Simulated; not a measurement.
Input:

Input:
```yaml
crystal:
  lattice:
    - [-2.1955387262, 2.1955387262, 5.0517904496]
    - [2.1955387262, -2.1955387262, 5.0517904496]
    - [2.1955387262, 2.1955387262, -5.0517904496]
  atoms:
    - { symbol: La, position: [0.0, 0.0, 0.0] }
    - { symbol: Ge, position: [0.6240864243, 0.6240864243, 0.0] }
    - { symbol: Ge, position: [0.3759135757, 0.3759135757, 0.0] }
    - { symbol: Pd, position: [0.25, 0.75, 0.5] }
    - { symbol: Pd, position: [0.75, 0.25, 0.5] }
kpoints:
  mp_grid: { grid: [13, 13, 13] }
  band_path:
    path:
      - [[0.0, 0.0, 0.0], [0.0, 0.0, 0.5], [0.25, 0.25, 0.25], [0.0, 0.5, 0.0], [0.0, 0.0, 0.0], [0.5, 0.5, -0.5], [0.2972206061, 0.7027793939, -0.2972206061]]  # Γ-X-P-N-Γ-M-S
      - [[-0.2972206061, 0.2972206061, 0.2972206061], [0.0, 0.0, 0.0]]  # S_0-Γ
      - [[0.0, 0.0, 0.5], [-0.0944412122, 0.0944412122, 0.5]]  # X-R
      - [[0.5, 0.5, -0.0944412122], [0.5, 0.5, -0.5]]  # G-M
    npoints: 12
hamiltonian:
  xc: r2scan
  pseudopotentials: { paw: { folder: ./paw }, kind: paw }
scf:
  n_extra_bands: 10
  convergence: { dr2_threshold: 0.0000000001 }
  occupations: { method: gaussian, width: 0.05 }
checkpoint: { write: metal.run }
output:
  forces: true
  stress: true
  eigenvalues: true
  cutoff_correction: 700 eV
  dos:
    e_range: [-15.0, 12.0]
    de: 0.05
    nscf_kmesh: { grid: [20, 20, 20] }
    projected: { site_lists: { cell: [Ge, La, Pd] } }
```

Output (shortened):

```
La: projections on atomic orbitals take those of the free atom [Kr 4d10] 4f0 5s2 5p6 5d1 6s2, of charge +0.00 (hamiltonian.pseudopotentials.projection_atoms) …
Pseudopotential: La, paw, valence charge 11
Pseudopotential: Ge, paw, valence charge 14
Pseudopotential: Pd, paw, valence charge 18
Functional definition: r2SCAN
Crystal: 5 atoms, lattice volume = 97.406 Å³
Basis set: ecut = 500 eV, 2471 PW (Γ), exchange–correlation on 180×180×180 points (64 copies of the dense FFT grid, shifted against one another)
Bands: 48, of which v1, the nominal top of the filled ones, is band 38 counted from 1 (37 counted from 0)
Symmetry: 16 space group operations
Space group: I4/mmm (ITA 139), of the structure as read, at distance tolerance 4.6e-5 Å
k-points: 196 of 2197
SCF iter   1: F=—  HF=-28873.353931 eV  |F-HF|=—  |Δ(HF+E_count)|=         —  Δρ=7.66e-1  dr2=1.12e3  dr2_τ=1.66e1  ethr=3.10e-3  ⟨swp⟩=5.5  Hψ=29743  notcnv=0
preconditioner: auto → Kerker (q_TF=auto, 2.612 Å⁻¹)
SCF iter   2: F=—  HF=-28891.003950 eV  |F-HF|=—  |Δ(HF+E_count)|=    1.77e1  Δρ=3.55e-1  dr2=1.39e2  dr2_τ=2.65e1  ethr=3.10e-3  ⟨swp⟩=10.5  Hψ=44268  notcnv=0  defer=553
SCF iter   3: F=—  HF=-28868.177563 eV  |F-HF|=—  |Δ(HF+E_count)|=    2.28e1  Δρ=2.10e-1  dr2=5.30e1  dr2_τ=1.23e0  ethr=3.10e-3  ⟨swp⟩=7.2  Hψ=27438  notcnv=0  defer=585
SCF iter   4: F=—  HF=-28852.059988 eV  |F-HF|=—  |Δ(HF+E_count)|=    1.61e1  Δρ=9.07e-2  dr2=1.19e1  dr2_τ=2.42e-1  ethr=3.10e-3  ⟨swp⟩=5.5  Hψ=31633  notcnv=0  defer=659
SCF iter   5: F=—  HF=-28848.426963 eV  |F-HF|=—  |Δ(HF+E_count)|=    3.63e0  Δρ=5.17e-2  dr2=4.66e0  dr2_τ=7.75e-2  ethr=3.10e-3  ⟨swp⟩=3.8  Hψ=19411  notcnv=0  defer=826
SCF iter   6: F=—  HF=-28847.495939 eV  |F-HF|=—  |Δ(HF+E_count)|=   9.31e-1  Δρ=3.58e-2  dr2=2.27e0  dr2_τ=2.78e-2  ethr=3.10e-3  ⟨swp⟩=4.8  Hψ=19634  notcnv=0  defer=896
SCF iter   7: F=—  HF=-28847.031079 eV  |F-HF|=—  |Δ(HF+E_count)|=   4.65e-1  Δρ=2.45e-2  dr2=1.07e0  dr2_τ=1.24e-2  ethr=3.02e-3  ⟨swp⟩=4.5  Hψ=13530  notcnv=0  defer=875
SCF iter   8: F=—  HF=-28846.710990 eV  |F-HF|=—  |Δ(HF+E_count)|=   3.20e-1  Δρ=9.58e-3  dr2=1.59e-1  dr2_τ=1.96e-3  ethr=1.43e-3  ⟨swp⟩=4.9  Hψ=23213  notcnv=0  defer=660
SCF iter  17: F=-28846.662221 eV  HF=-28846.662221 eV  |F-HF|=7.28e-12  |Δ(HF+E_count)|=  7.28e-12  Δρ=1.07e-7  dr2=1.04e-11  dr2_τ=1.73e-13  ethr=1.00e-12  ⟨swp⟩=12.4  Hψ=44552  notcnv=0
SCF 1 converged in 17 iterations: F = -28846.662221 eV  dr2 = 1.04e-11
NSCF: frozen V_eff on 112 k-points
NSCF: frozen V_eff on 641 k-points
WARN: pass on a band path, mesh or list of k-points …
SCF converged after 17 iterations
Free energy (F): -28846.662221 eV
Harris-Foulkes:  -28846.662221 eV  (|F-HF|=7.28e-12)
Internal energy: -28846.659342 eV  (E = F + TS)
E sigma→0 (E₀):  -28846.660781 eV
Entropy (-TS):   -0.002879 eV (-0.576 meV/atom)
Estimated correction to a cutoff of 700 eV: -0.012536 eV
Fermi energy:    14.436392 eV
--- Per-component energies (eV) ---
  E_band       = -675.030428
  E_kinetic    = 1273.434245
  E_local      = -9612.882987  (includes V_loc(G=0)·N_el)
  E_nonlocal   = 1264.111903
  E_hartree    = 4305.404035
  E_xc         = -529.159887
  E_vxc        = -677.739224  (∫ρ·V_xc dr)
  E_paw        = -17157.508067  (= ΣΔE_a)
  E_vpaw       = -1577.228059  (= ΣTr[D̂ρ^β])
  E_aug_tail   = 0.000299  (compensation charges beyond the density's cutoff)
  E_vtau       = 44.465199  (kinetic-family band-sum trace: ∫τ·v_τ [+ j·A + Jᵃ·Aᵃ] dr)
  E_ewald      = -8387.051419
  E_core_change = -3.007465  (= ΣΔE_core)
  E_smearing   = -0.002879  (= −TS)
  E_closure    =  0.000000  (closes the sum)
  Σ components = -28846.662221   (vs F -28846.662221, Δ=0.00e0)
  [band-id]    e_kinetic+e_local+e_nonlocal+2·e_hartree+e_vxc+e_vpaw+e_augmentation_tail+e_vtau = -675.030553   (vs E_band -675.030428, Δ=-1.25e-4)
--- Forces (eV/Å), atoms counted from 1 ---
  atom   1  La     0.00000000     0.00000000     0.00000000
  atom   2  Ge     0.00000000     0.00000000     0.00038101
  atom   3  Ge     0.00000000     0.00000000    -0.00038101
  atom   4  Pd     0.00000000     0.00000000     0.00000000
  atom   5  Pd     0.00000000     0.00000000     0.00000000
  max |Σ_I F_I| component: 3.47e-17 eV/Å
--- Stress (GPa, compression-positive) ---
        0.006163       0.000000       0.000000
        0.000000       0.006163       0.000000
        0.000000       0.000000       0.003347
  P = ⅓ Tr σ = 0.0052 GPa (0.052 kbar)
--- Band table (eV; the first three rows and the last of 196) ---
  k-point 0: bands = ["-72.5709", "-72.5633", "-37.5054", "-37.5054", "-37.4974", "-37.4855", "-37.4479", "-37.4479", "-19.3078", "-10.5783", "-10.4984", "-10.4984", "-10.4283", "-10.4202", "-10.4199", "-10.4180", "-10.4180", "-10.4041", "-10.3753", …
  k-point 1: bands = ["-72.5707", "-72.5635", "-37.5057", "-37.5018", "-37.4970", "-37.4858", "-37.4516", "-37.4476", "-19.3065", "-10.5783", "-10.4986", "-10.4986", "-10.4282", "-10.4202", "-10.4199", "-10.4181", "-10.4180", "-10.4043", "-10.3752", …
  k-point 2: bands = ["-72.5701", "-72.5641", "-37.5068", "-37.4960", "-37.4918", "-37.4867", "-37.4619", "-37.4468", "-19.3028", "-10.5784", "-10.4994", "-10.4991", "-10.4280", "-10.4202", "-10.4198", "-10.4182", "-10.4182", "-10.4047", "-10.3748", …
  k-point 195: bands = ["-72.5708", "-72.5634", "-37.5046", "-37.5045", "-37.4973", "-37.4856", "-37.4488", "-37.4488", "-19.3052", "-10.5790", "-10.5004", "-10.5002", "-10.4311", "-10.4174", "-10.4162", "-10.4161", "-10.4151", "-10.4089", "-10.3738", …
```

Cost: around 10 core-minutes (rough) on shared cores.

The workflow started from a Materials Project entry (that database holds measured and hypothetical structures alike); the Crystallography Open Database copy checked does not list it. Its standing as an ambient phase is unchecked. The cell was relaxed with r²SCAN under the symmetry of its start; its stability against distortions is not shown here. The run is not spin-polarised. Spin–orbit coupling is left out wherever it is not named.

Potentials: the earlier of the program's two PAW sets. The files were generated under PBE; for other functionals the program regenerates the frozen cores, and for LDA and PBEsol the local potential too.

The program is a plane-wave DFT code.
